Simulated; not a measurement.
**Question.** Li (fcc (Cu type), Fm-3m) is relaxed with LDA (plane waves, PAW). What lattice parameters of the conventional cell result?

**Answer.** a = 4.234 Å.

The first step of the workflow began from a Materials Project structure, measured or hypothetical; the Crystallography Open Database files this formula in space group No. 225, but the cells were not matched. It is not the phase usual at ambient conditions (space group No. 229). Symmetry was held in the LDA relaxation; phonons on a q-mesh show no instability.

Potentials: the later of the program's two PAW sets.
